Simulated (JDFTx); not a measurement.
An input for JDFTx (a modified build) (TiN(100), linear PCM (GLSSA13), water, 1 M NaCl; bohr, hartree) and the course of its log:

```
lattice \
  5.6673200928 0.0000000000 0.0000000000 \
  0.0000000000 5.6673200928 0.0000000000 \
  0.0000000000 0.0000000000 42.3298651916
coords-type Lattice
ion N 0.0000000000 0.0000000000 -0.1445980886 0
ion N 0.5000000000 0.5000000000 -0.0473353790 0
ion N 0.0000000000 0.0000000000 0.0473353790 0
ion N 0.5000000000 0.5000000000 0.1445980886 0
ion Ti 0.5000000000 0.5000000000 -0.1372492171 0
ion Ti 0.0000000000 0.0000000000 -0.0473353790 0
ion Ti 0.5000000000 0.5000000000 0.0473353790 0
ion Ti 0.0000000000 0.0000000000 0.1372492171 0
ion-species pseudo/n_pbe_v1.2.upf
ion-species pseudo/ti_pbe_v1.4.upf
elec-cutoff 20 100
elec-ex-corr gga-PBE
coulomb-interaction Slab 001
coulomb-truncation-embed 0 0 0
kpoint-folding 8 8 1
elec-smearing Fermi 0.01
elec-n-bands 48
target-mu -0.027194
electronic-scf nIterations 100 energyDiffThreshold 1e-07
fluid LinearPCM
pcm-variant GLSSA13
fluid-solvent H2O
fluid-cation Na+ 1
fluid-anion Cl- 1
fluid-minimize nIterations 400 knormThreshold 1e-12
wavefunction read f0.wfns
elec-initial-eigenvals f0.eigenvals
elec-initial-fillings read f0.fillings
fluid-initial-state f0.fluidState
dump-name f0_u0.$VAR
dump End State Ecomponents EigStats BandEigs Forces ElecDensity IonicPositions Fillings Kpoints Dtot FluidDebug BoundCharge FluidDensity
```

```
[one cycle in 5 is shown, and the last three; fluid-solver lines are left out]
	FillingsUpdate:  mu: -0.027194000  nElectrons: 72.533074
SCF: Cycle:  0   G: -264.019036367118758   dG: +7.802e+00   |Residual|: 3.597e-01   |deigs|: 1.886e-06
	FillingsUpdate:  mu: -0.027194000  nElectrons: 69.906245
SCF: Cycle:  5   G: -270.803523039544757   dG: +1.449e-01   |Residual|: 1.358e-01   |deigs|: 1.381e-03
	FillingsUpdate:  mu: -0.027194000  nElectrons: 71.290721
SCF: Cycle: 10   G: -267.477141570812989   dG: +4.349e-01   |Residual|: 2.398e-01   |deigs|: 1.159e-02
	FillingsUpdate:  mu: -0.027194000  nElectrons: 67.072432
SCF: Cycle: 15   G: -270.753178381484133   dG: -1.592e-02   |Residual|: 1.187e-01   |deigs|: 8.617e-03
	FillingsUpdate:  mu: -0.027194000  nElectrons: 71.246594
SCF: Cycle: 20   G: -268.101057487829110   dG: -5.307e+00   |Residual|: 2.722e-01   |deigs|: 1.057e-02
	FillingsUpdate:  mu: -0.027194000  nElectrons: 70.160467
SCF: Cycle: 25   G: -270.382998152337393   dG: -3.018e-01   |Residual|: 1.831e-01   |deigs|: 1.350e-03
	FillingsUpdate:  mu: -0.027194000  nElectrons: 67.976144
SCF: Cycle: 30   G: -271.808439129507349   dG: +1.524e-02   |Residual|: 2.073e-02   |deigs|: 1.905e-03
	FillingsUpdate:  mu: -0.027194000  nElectrons: 67.016173
SCF: Cycle: 35   G: -271.225512416439642   dG: +2.916e-01   |Residual|: 9.304e-02   |deigs|: 3.704e-03
	FillingsUpdate:  mu: -0.027194000  nElectrons: 67.082348
SCF: Cycle: 40   G: -271.292344885963701   dG: +3.590e-02   |Residual|: 9.045e-02   |deigs|: 4.257e-04
	FillingsUpdate:  mu: -0.027194000  nElectrons: 66.988229
SCF: Cycle: 45   G: -271.131182417423531   dG: +5.999e-02   |Residual|: 1.000e-01   |deigs|: 6.632e-04
	FillingsUpdate:  mu: -0.027194000  nElectrons: 67.802031
SCF: Cycle: 50   G: -271.762917114915979   dG: +3.476e-02   |Residual|: 2.926e-02   |deigs|: 1.648e-03
	FillingsUpdate:  mu: -0.027194000  nElectrons: 67.266589
SCF: Cycle: 55   G: -271.453801422423055   dG: +3.681e-01   |Residual|: 7.127e-02   |deigs|: 8.634e-03
	FillingsUpdate:  mu: -0.027194000  nElectrons: 67.212710
SCF: Cycle: 60   G: -271.298808879875821   dG: +4.616e-01   |Residual|: 8.595e-02   |deigs|: 7.403e-03
	FillingsUpdate:  mu: -0.027194000  nElectrons: 65.214977
SCF: Cycle: 65   G: -267.549286004011378   dG: +4.277e+00   |Residual|: 2.392e-01   |deigs|: 4.359e-02
	FillingsUpdate:  mu: -0.027194000  nElectrons: 66.927482
SCF: Cycle: 70   G: -270.969866836714345   dG: +8.312e-01   |Residual|: 1.097e-01   |deigs|: 1.222e-02
	FillingsUpdate:  mu: -0.027194000  nElectrons: 68.350290
SCF: Cycle: 75   G: -271.829393675142455   dG: -8.832e-03   |Residual|: 1.279e-02   |deigs|: 2.971e-03
	FillingsUpdate:  mu: -0.027194000  nElectrons: 68.651147
SCF: Cycle: 80   G: -271.743444445070281   dG: -9.138e-03   |Residual|: 3.522e-02   |deigs|: 2.422e-04
	FillingsUpdate:  mu: -0.027194000  nElectrons: 68.205554
SCF: Cycle: 85   G: -271.824710292197040   dG: -8.343e-03   |Residual|: 5.874e-03   |deigs|: 1.333e-03
	FillingsUpdate:  mu: -0.027194000  nElectrons: 67.353187
SCF: Cycle: 90   G: -271.556223257784325   dG: +2.647e-01   |Residual|: 6.440e-02   |deigs|: 7.161e-03
	FillingsUpdate:  mu: -0.027194000  nElectrons: 67.779550
SCF: Cycle: 95   G: -271.755287898311792   dG: +7.604e-04   |Residual|: 3.224e-02   |deigs|: 5.126e-05
	FillingsUpdate:  mu: -0.027194000  nElectrons: 67.286161
SCF: Cycle: 97   G: -271.306840603644844   dG: +3.822e-01   |Residual|: 8.544e-02   |deigs|: 5.856e-03
	FillingsUpdate:  mu: -0.027194000  nElectrons: 68.250846
SCF: Cycle: 98   G: -271.824475506026999   dG: -5.176e-01   |Residual|: 5.787e-03   |deigs|: 1.094e-02
	FillingsUpdate:  mu: -0.027194000  nElectrons: 68.195861
SCF: Cycle: 99   G: -271.824787166558622   dG: -3.117e-04   |Residual|: 4.464e-03   |deigs|: 4.391e-04
SCF: None of the convergence criteria satisfied after 100 iterations.
IonicMinimize: Iter:   0  G: -271.824787166558622  |grad|_K:  0.000e+00
IonicMinimize: Converged (|grad|_K<1.000000e-04).
```

This run gave no converged result. The electronic loop ended without meeting its threshold, so the last energy, electron count and forces aren't results.
